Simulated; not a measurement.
A plane-wave DFT run (scalar-relativistic PAW potentials unless the input names others): input and command.

```yaml
crystal:
  lattice:
    - [-4.8898869697, 4.8898869697, 0.0]
    - [0.0, 4.8898869697, -4.8898869697]
    - [-4.8898869697, 0.0, -4.8898869697]
  atoms:
    - { symbol: Ba, position: [0.5, 0.5, 0.5] }
    - { symbol: Ba, position: [0.0, 0.0, 0.0] }
    - { symbol: Pb, position: [0.5, 0.0, 0.5] }
    - { symbol: Pb, position: [0.0, 0.5, 0.0] }
    - { symbol: Ge, position: [0.0, 0.0, 0.5] }
    - { symbol: Ge, position: [0.5, 0.5, 0.0] }
    - { symbol: Pb, position: [0.0, 0.5, 0.5] }
    - { symbol: Ge, position: [0.5, 0.0, 0.0] }
basis:
  ecutwfc: 420
kpoints:
  mp_grid: { grid: [6, 6, 6] }
hamiltonian:
  xc: pbe
  dispersion: d3bjatm
scf:
  occupations: { method: gaussian, width: 0.1 }
output:
  forces: true
  eigenvalues: true
  stress: true
relax:
  adjacent_minimum: "off"
  f_tol: 0.015
  max_steps: 60
  cell: { stress_tol: 0.15 }
```

```bash
dft run input.yaml --threads 1 --pin off --max-ram 2560MiB --backend cpu --events-out ev --progress --plain --runs-dir out
```

Abridged log:
```
Basis set: ecut = 420 eV, 4621 PW (Γ), exchange–correlation on 96×96×96 points (8 copies of the dense FFT grid, shifted against one another)
Bands: 63, of which v1, the nominal top of the filled ones, is band 52 counted from 1 (51 counted from 0)
Symmetry: 8 space group operations
k-points: 46 of 216
SCF iter   1: F=—  HF=-60507.404129 eV  |F-HF|=—  |Δ(HF+E_count)|=         —  Δρ=9.84e-4  dr2=3.53e-3  ethr=1.77e-3  ⟨swp⟩=10.2  Hψ=14010  notcnv=0  defer=1
SCF iter   2: F=—  HF=-60507.402722 eV  |F-HF|=—  |Δ(HF+E_count)|=   1.41e-3  Δρ=6.07e-4  dr2=1.18e-3  ethr=3.40e-6  ⟨swp⟩=2.3  Hψ=5757  notcnv=0  defer=3
SCF iter   3: F=—  HF=-60507.402895 eV  |F-HF|=—  |Δ(HF+E_count)|=   1.73e-4  Δρ=3.06e-4  dr2=3.61e-4  ethr=1.13e-6  ⟨swp⟩=2.0  Hψ=5002  notcnv=0  defer=3
SCF iter   4: F=—  HF=-60507.402838 eV  |F-HF|=—  |Δ(HF+E_count)|=   5.67e-5  Δρ=1.36e-4  dr2=5.45e-5  ethr=3.47e-7  ⟨swp⟩=2.0  Hψ=5012  notcnv=0  defer=3
SCF iter   5: F=—  HF=-60507.402763 eV  |F-HF|=—  |Δ(HF+E_count)|=   7.49e-5  Δρ=5.39e-5  dr2=9.56e-6  ethr=5.24e-8  ⟨swp⟩=2.0  Hψ=4986  notcnv=0  defer=3
SCF iter   6: F=—  HF=-60507.402762 eV  |F-HF|=—  |Δ(HF+E_count)|=   1.12e-6  Δρ=1.37e-5  dr2=3.41e-7  ethr=9.19e-9  ⟨swp⟩=2.0  Hψ=5013  notcnv=0  defer=3
SCF iter   7: F=-60507.402762 eV  HF=-60507.402762 eV  |F-HF|=8.10e-8  |Δ(HF+E_count)|=   1.08e-8  Δρ=5.41e-6  dr2=7.69e-8  ethr=9.62e-11  ⟨swp⟩=10.1  Hψ=14441  notcnv=0
SCF 1 converged in 7 iterations: F = -60507.402762 eV  dr2 = 7.69e-8
relax step   1: F+E_penalty+E_count = -60507.40276208 eV  Δ(F+E_penalty+E_count) = +0.000e0 eV  max|allowed force component| = 6.173e-29 eV/Å  Δτ_max = 0.0000 Å  P = -1.348 GPa  Ω = 233.844 Å³  (7 SCF iters, dr2 threshold 1.00e-7 eV, accepted)
Crystal: 8 atoms, lattice volume = 225.068 Å³
Basis set: ecut = 420 eV, 4407 PW (Γ), exchange–correlation on 96×96×96 points (8 copies of the dense FFT grid, shifted against one another)
Initial density: handed on by an earlier stage of this run
Initial wavefunctions: those handed on with the density
SCF iter   1: F=—  HF=-60507.470789 eV  |F-HF|=—  |Δ(HF+E_count)|=         —  Δρ=1.93e-3  dr2=3.51e-2  ethr=3.32e-5  ⟨swp⟩=2.0  Hψ=16922  notcnv=0
   ...
SCF iter   4: F=—  HF=-60507.460130 eV  |F-HF|=—  |Δ(HF+E_count)|=   7.40e-5  Δρ=1.37e-5  dr2=8.36e-7  ethr=8.23e-9  ⟨swp⟩=2.0  Hψ=5270  notcnv=0
SCF iter   5: F=—  HF=-60507.460130 eV  |F-HF|=—  |Δ(HF+E_count)|=   4.06e-8  Δρ=8.89e-6  dr2=1.77e-7  ethr=1.40e-10  ⟨swp⟩=7.6  Hψ=15278  notcnv=0
SCF iter   6: F=-60507.460130 eV  HF=-60507.460130 eV  |F-HF|=2.91e-10  |Δ(HF+E_count)|=   1.33e-7  Δρ=2.41e-6  dr2=1.74e-8  ethr=1.40e-10  ⟨swp⟩=4.7  Hψ=10554  notcnv=0
SCF 3 converged in 6 iterations: F = -60507.460130 eV  dr2 = 1.74e-8
relax step   3: F+E_penalty+E_count = -60507.46012964 eV  Δ(F+E_penalty+E_count) = -6.692e-4 eV  max|allowed force component| = 2.613e-29 eV/Å  Δτ_max = 0.0000 Å  P = -0.005 GPa  Ω = 226.241 Å³  energy of the carried Pulay correction = +7.817e-4 eV  (6 SCF iters, dr2 threshold 1.46e-7 eV, accepted)
Initial wavefunctions: pseudopotential atomic-orbital guess (no wavefunctions were taken with the density)
SCF iter   1: F=—  HF=-60507.459387 eV  |F-HF|=—  |Δ(HF+E_count)|=         —  Δρ=3.55e-5  dr2=5.73e-7  ethr=3.11e-7  ⟨swp⟩=3.1  Hψ=21478  notcnv=0
SCF iter   2: F=—  HF=-60507.459371 eV  |F-HF|=—  |Δ(HF+E_count)|=   1.60e-5  Δρ=1.97e-5  dr2=2.28e-7  ethr=5.51e-10  ⟨swp⟩=2.3  Hψ=5391  notcnv=0
SCF iter   3: F=—  HF=-60507.459372 eV  |F-HF|=—  |Δ(HF+E_count)|=   1.88e-7  Δρ=5.48e-6  dr2=2.10e-8  ethr=2.20e-10  ⟨swp⟩=2.5  Hψ=5286  notcnv=0
SCF iter   4: F=—  HF=-60507.459372 eV  |F-HF|=—  |Δ(HF+E_count)|=   5.58e-9  Δρ=1.17e-6  dr2=3.18e-9  ethr=2.02e-11  ⟨swp⟩=2.0  Hψ=5168  notcnv=0
SCF iter   5: F=-60507.459372 eV  HF=-60507.459372 eV  |F-HF|=2.91e-11  |Δ(HF+E_count)|=  6.77e-10  Δρ=2.82e-7  dr2=3.22e-10  ethr=1.00e-12  ⟨swp⟩=7.0  Hψ=12362  notcnv=0
SCF 4 converged in 5 iterations: F = -60507.459372 eV  dr2 = 3.22e-10
SCF converged after 5 iterations
Free energy (F): -60507.459372 eV
Harris-Foulkes:  -60507.459372 eV  (|F-HF|=2.91e-11)
Internal energy: -60507.448610 eV  (E = F + TS)
E sigma→0 (E₀):  -60507.453991 eV
Entropy (-TS):   -0.010762 eV (-1.345 meV/atom)
Fermi energy:    10.283735 eV
  E_disp       = -2.725136  (pairwise vdW)
--- Forces (eV/Å), atoms counted from 1 ---
  atom   1  Ba     0.00000000     0.00000000     0.00000000
  atom   2  Ba     0.00000000     0.00000000     0.00000000
  atom   3  Pb     0.00000000     0.00000000     0.00000000
  atom   4  Pb     0.00000000     0.00000000     0.00000000
  atom   5  Ge     0.00000000     0.00000000     0.00000000
  atom   6  Ge     0.00000000     0.00000000     0.00000000
  atom   7  Pb     0.00000000     0.00000000     0.00000000
  atom   8  Ge     0.00000000     0.00000000     0.00000000
--- Stress (GPa, compression-positive) ---
       -0.020323       0.000000       0.000000
        0.000000       0.012191       0.000000
        0.000000       0.000000      -0.008618
  P = ⅓ Tr σ = -0.0056 GPa (-0.056 kbar)
--- Relaxed structure (3 steps of the walk, 3 accepted, 1 SCFs on fresh bases) ---
  F+E_penalty+E_count = -60507.45937152 eV   max|allowed force component| = 5.719e-30 eV/Å   (the final SCF, on the basis selected at the relaxed cell)
  cell:  # Å, volume = 226.2415 Å³
    - [-4.74500633, 4.91178190, 0.0]
    - [0.0, 4.91178190, -4.85362620]
    - [-4.74500633, 0.0, -4.85362620]
  atoms:
    - { symbol: Ba, position: [0.5, 0.5, 0.5] }
    - { symbol: Ba, position: [0.0, 0.0, 0.0] }
    - { symbol: Pb, position: [0.5, 0.0, 0.5] }
    - { symbol: Pb, position: [0.0, 0.5, 0.0] }
    - { symbol: Ge, position: [0.0, 0.0, 0.5] }
    - { symbol: Ge, position: [0.5, 0.5, 0.0] }
    - { symbol: Pb, position: [0.0, 0.5, 0.5] }
    - { symbol: Ge, position: [0.5, 0.0, 0.0] }
```

Apart from outputs and empty bands, the input differs from a reference run on usual settings in hamiltonian.dispersion: not typed → "d3bjatm". The reference, at the same start, ended its own course with a relaxed volume of 29.55 Å³/atom, pressure 0.00 GPa, largest force 0.000 eV/Å, no gap on the mesh. This run converged in 25 SCF iterations over all its steps (reference: 19) with an energy at zero smearing 333 meV/atom below the reference's (the Hamiltonian itself differs), a relaxed volume of 28.28 Å³/atom, pressure -0.01 GPa, largest force 0.000 eV/Å, no gap on the mesh.

It took 2.4 min on 1 thread of Intel(R) Xeon(R) Platinum 8259CL CPU @ 2.50GHz (Skylake/Cascade Lake), on a shared host, peak memory 0.9 GiB.